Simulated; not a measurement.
Input:

TePt:
```cif
data_PtTe
_chemical_formula_sum 'Pt1 Te1'
_space_group_name_H-M_alt 'P 1'
_space_group_IT_number 1
_cell_length_a 3.44412
_cell_length_b 3.44412
_cell_length_c 3.43889
_cell_angle_alpha 90.000
_cell_angle_beta 90.000
_cell_angle_gamma 90.000
loop_
_space_group_symop_operation_xyz
  'x, y, z'
loop_
_atom_site_label
_atom_site_type_symbol
_atom_site_fract_x
_atom_site_fract_y
_atom_site_fract_z
_atom_site_occupancy
Pt1 Pt 0.00000 0.00000 0.00000 1
Te1 Te 0.50000 0.50000 0.50000 1
```

This is the PBE-relaxed structure.

### Question
All from PBE in a plane-wave PAW code, unless another level is named. Give the electronic character.

### Answer
metallic (no gap).

### Question
Next, the density of states at the Fermi level?

### Answer
0.42 states/eV per atom (mean over ±0.08 eV).

### Question
Next, the formation energy from the elements (no fitted shifts)?

### Answer
16 kJ/mol of atoms.

Space group Pm-3m (CsCl type). The start of the workflow was typed in or built on a structure type; neither database checked (COD, Materials Project) lists it. COD files the formula under space group No. 166, 194. Its standing as an ambient phase is unchecked. Symmetry was held in the PBE relaxation; its stability against distortions is not shown here. No spin polarisation was allowed. Its formation energy is positive at this level, so the cell may be metastable or incomplete. The references are the lowest solids computed at this level, not always the standard phases. Spin–orbit coupling is left out wherever it is not named.

Potentials: the later of the program's two PAW sets.
